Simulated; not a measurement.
# InP in P4₂/mnm

Space group P4₂/mnm (No. 136); a = 7.2758 Å, b = 7.2758 Å, c = 4.2160 Å, α = 90.00°, β = 90.00°, γ = 90.00°

| atom | site | symmetry | x | y | z |
|---|---|---|---|---|---|
| In | 4g | m.2m | 0.1781 | 0.1781 | 0.5000 |
| P | 4f | m.2m | 0.3195 | 0.3195 | 0.0000 |

Question: Decompose the zone-centre vibrations into irreducible representations and say which are IR or Raman active.

Answer: Point group 4/mmm, 8 atoms in the primitive cell, 24 modes. Γ = 2A1g + 2A2g + 2B1g + 2B2g + 2Eg + 2A2u + 2B1u + 4Eu. Acoustic: A2u + Eu. IR active: A2u + 3Eu. Raman active: 2A1g + 2B1g + 2B2g + 2Eg. Silent: 2A2g + 2B1u. (Labels as in phonopy's character tables, standard setting.)

The structure was relaxed: PBE, not spin-polarised, no dispersion term. These elements were put into this structure type; it need not be a real phase. Worked out with spglib and pymatgen to 0.01 Å.
